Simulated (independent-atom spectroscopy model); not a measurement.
## X-ray reflectivity of B₄C / InSb / Si

Model calculation of the specular X-ray reflectivity by Parratt recursion with Névot-Croce roughness and Henke factors; no beam divergence or background; θ is the grazing angle of incidence, not 2θ. Photon energy 17479.3 eV; layers from the top.

| layer | density (g/cm³) | thickness (nm) | roughness of its top (nm) |
| --- | --- | --- | --- |
| B₄C | 2.19 | 1.77 | 0.59 |
| InSb | 4.99 | 4.15 | 0.59 |
| Si | 2.33 | substrate | 0.71 |

(θ (°), log₁₀ R): (0.100, -0.03), (0.150, -0.94), (0.200, -1.45), (0.250, -1.97), (0.300, -2.55), (0.350, -3.28), (0.400, -4.43), (0.450, -5.40), (0.500, -4.72), (0.550, -4.82), (0.600, -5.26), (0.650, -5.81), (0.700, -5.57), (0.750, -5.36), (0.800, -5.35), (0.850, -5.50), (0.900, -5.77), (0.950, -6.11), (1.000, -6.40), (1.050, -6.53), (1.100, -6.61), (1.150, -6.73), (1.200, -6.93), (1.250, -7.21), (1.300, -7.57), (1.350, -7.97), (1.400, -8.38), (1.450, -8.75)

The reflectivity stays below one half from 0.15° on. Away from its ends the grid shows 2 minima deeper than 0.02 in log₁₀ R, and log₁₀ R is -8.7 at 1.45°.
